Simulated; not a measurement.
Values for one crystal, relaxed and computed with PBE (plane waves, PAW); other levels are named.

```yaml
volume_per_atom: 13.69 Å³
electronic_character: metallic (no gap)
Pressure derivative B′: 4.8
Gap with spin–orbit coupling: none (metallic)
Density of states at the Fermi level: 0.29 states/eV per atom (mean over ±0.08 eV)
Bulk modulus (Birch–Murnaghan fit): 246 GPa
Formation energy from the elements (no fitted shifts): 0.060 eV/atom
```

Pick the material that matches.
A. NbSnS, P4/nmm (Nb on 2c, Sn on 2a, S on 2c)
B. SnRu3C, anti-perovskite
C. SnMo3C, anti-perovskite
D. AlNi3B, anti-perovskite

B, SnRu3C, anti-perovskite

Space group Pm-3m (anti-perovskite). The start of the workflow was typed in or built on a structure type; neither database checked (COD, Materials Project) lists it. Whether it is the stable phase at ambient conditions was not checked. Symmetry was held in the PBE relaxation; whether a distortion lowers the energy is not shown. The run is not spin-polarised. The references are the lowest solids computed at this level, not always the standard phases. Scalar-relativistic: spin–orbit coupling is off unless named, which matters more the heavier the elements.

Potentials: the earlier of the program's two PAW sets.
